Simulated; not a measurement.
Given:

CrN:
```cif
data_Cr2N2
_chemical_formula_sum 'Cr2 N2'
_space_group_name_H-M_alt 'P 1'
_space_group_IT_number 1
_cell_length_a 4.96111
_cell_length_b 4.96111
_cell_length_c 4.96111
_cell_angle_alpha 34.843
_cell_angle_beta 34.843
_cell_angle_gamma 34.843
loop_
_space_group_symop_operation_xyz
  'x, y, z'
loop_
_atom_site_label
_atom_site_type_symbol
_atom_site_fract_x
_atom_site_fract_y
_atom_site_fract_z
_atom_site_occupancy
Cr1 Cr 0.50000 0.50000 0.50000 1
Cr2 Cr 0.00000 0.00000 0.00000 1
N1 N 0.75000 0.75000 0.75000 1
N2 N 0.25000 0.25000 0.25000 1
```
The run is spin-polarised.

This is the HSE06-relaxed structure.

All from DFT-HSE06 with PAW potentials, unless another level is named. Predict the magnetic order.

antiferromagnetic.

Next, the Bader charges?

Cr +1.65, N -1.65 e.

Space group R-3m (nearly rock salt). The workflow started from a Materials Project entry (that database holds measured and hypothetical structures alike); the Crystallography Open Database files this formula in space group No. 225, but the cells were not matched. Whether it is the stable phase at ambient conditions was not checked. The cell lies within 0.15 Å of space group Fm-3m (rock salt), so the lower symmetry may be a remainder of the relaxation or due to the spin order. The cell was relaxed with HSE06 under the symmetry of its start, as lowered by the spin order; its stability against distortions is not shown here. The final state is antiferromagnetic, chosen from 5 collinear starts compared with r²SCAN (ties went to the first, and starts can fall back to one state), not a proven ground state. Other orbital occupations within this spin state were not tried.

Potentials: the later of the program's two PAW sets.
